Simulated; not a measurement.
The end point of a relaxation of TaN. These are PBEsol (plane waves to 420 eV, PAW, scalar-relativistic) values and carry that method's errors.

```cif
data_NTa
_chemical_formula_sum 'N1 Ta1'
_space_group_name_H-M_alt 'P 1'
_space_group_IT_number 1
_cell_length_a 3.09336
_cell_length_b 3.09336
_cell_length_c 3.09336
_cell_angle_alpha 60.000
_cell_angle_beta 60.000
_cell_angle_gamma 60.000
loop_
_space_group_symop_operation_xyz
  'x, y, z'
loop_
_atom_site_label
_atom_site_type_symbol
_atom_site_fract_x
_atom_site_fract_y
_atom_site_fract_z
_atom_site_occupancy
N1 N 0.00000 0.00000 0.00000 1
Ta1 Ta 0.50000 0.50000 0.50000 1
```

Determine the symmetry and give the standard cell with its independent sites.

Space group Fm-3m (No. 225); a = 4.375 Å, b = 4.375 Å, c = 4.375 Å, α = 90.00°, β = 90.00°, γ = 90.00°

```tsv
atom	site	symmetry	x	y	z
N	4a	m-3m	0.0000	0.0000	0.0000
Ta	4b	m-3m	0.5000	0.5000	0.5000
```

This is the rock salt type.

Give the shortest distances between elements (the closest pairs, up to four, under 3.6 Å).

N–Ta 2.19 Å; Ta–Ta 3.09 Å; N–N 3.09 Å.

- Volume per atom: 10.47 Å³
- Band gap: no gap (metallic)
- Density of states at the Fermi level: about 0.44 states/eV/atom (0.05 eV Fermi–Dirac broadening, 18×18×18 k-mesh)

No spin polarisation in the result.

The run could not lose the symmetry of its start.

All atoms sit on sites fixed by symmetry, so only the cell could relax.
